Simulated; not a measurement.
Energy ranking of ZrSnTe4 structures

All numbers below come from an electronic-structure code, DFT PBE, scalar-relativistic, plane waves, PAW. Settings: cutoff 420 eV, Γ-centred meshes spaced at most about 0.3 Å⁻¹, and about 0.25 Å⁻¹ or finer for metals (2π included), Gaussian smearing. No spin polarisation.

The zero of energy is the elements' standard structures at the same level; no fitted shifts are applied. The references include grey tin.

Temperature and zero-point effects are left out. Larger cells and other orderings weren't all tried, so the list isn't exhaustive. Spin–orbit coupling, which can matter for Te, is left out. The reference form of Te is held partly by dispersion forces, which this level lacks.

Invented guesses were relaxed alike, and ends that match in structure were merged. ΔE counts from the first row. Coordination counts Te atoms around Sn and Zr (those within 1.25 times the shortest such distance or 1.15 times the sum of covalent radii, 1.27 where that leaves under three; the shortest distance is added where it exceeds 1.18 times the sum of covalent radii). The ends were matched against large subsets of the Crystallography Open Database and the Materials Project, so a missing match doesn't prove that a structure is unreported.

```tsv
#	reached from	type and space group	atoms	Å³/atom	coordination	ΔE (meV/atom)	gap on mesh (eV)	in databases
1	random cell	P4/mmm (No. 123)	6	34.2	Zr 6, Sn 6	0	0.00	no match
2	random cell	P4/mmm (No. 123)	6	35.9	Zr 4, Sn 4	98	0.00	no match
3	NdMgCu4 type (F-43m)	F-43m (No. 216)	6	28.9	Zr 12, Sn 12 from 3.7 Å	665	0.00	no match
```

The lowest: Space group P4/mmm (No. 123), tetragonal, a = 5.996 Å, c = 5.706 Å. Zr has 6 Te at 2.85–3.00 Å; Sn has 6 Te at 2.85–3.00 Å; Te on a site of symmetry mmm is surrounded by 2 Sn at 3.00 Å and 2 Zr at 3.00 Å; around Te on a site of symmetry 4/mmm lie 2 Zr at 2.85 Å; Te on a second site of symmetry 4/mmm has 2 Sn at 2.85 Å. Its energy over the elements is −0.13 eV/atom. A negative formation energy is needed for stability but isn't enough: competing phases decide. An observed structure of this formula, if there is one, may be missing.

```cif
data_structure
_symmetry_space_group_name_H-M 'P4/mmm'
_symmetry_Int_Tables_number 123
_cell_length_a 5.9957
_cell_length_b 5.9957
_cell_length_c 5.7058
_cell_angle_alpha 90.000
_cell_angle_beta 90.000
_cell_angle_gamma 90.000
_cell_volume 205.12
loop_
_atom_site_label
_atom_site_type_symbol
_atom_site_symmetry_multiplicity
_atom_site_Wyckoff_symbol
_atom_site_fract_x
_atom_site_fract_y
_atom_site_fract_z
_atom_site_occupancy
Zr1 Zr 1 c 0.50000 0.50000 0.00000 1
Sn1 Sn 1 a 0.00000 0.00000 0.00000 1
Te1 Te 2 f 0.50000 0.00000 0.00000 1
Te2 Te 1 d 0.50000 0.50000 0.50000 1
Te3 Te 1 b 0.00000 0.00000 0.50000 1
```

The second: Space group P4/mmm (No. 123), tetragonal, a = 5.934 Å, c = 6.109 Å. Zr is surrounded by 4 Te at 2.97 Å and 2 Sn at 3.05 Å; around Sn lie 4 Te at 2.97 Å and 2 Zr at 3.05 Å; Te on its first site is surrounded by 2 Sn at 2.97 Å and 2 Te at 3.05 Å; Te on its second site has 2 Zr at 2.97 Å and 2 Te at 3.05 Å. Counting Te atoms around Sn and Zr, the first has Zr 6, Sn 6 and the second has Zr 4, Sn 4. Cells relaxed within their symmetry can be saddle points. Some structure types and database cells were kept out of the candidates from the start, so a known form may be missing.
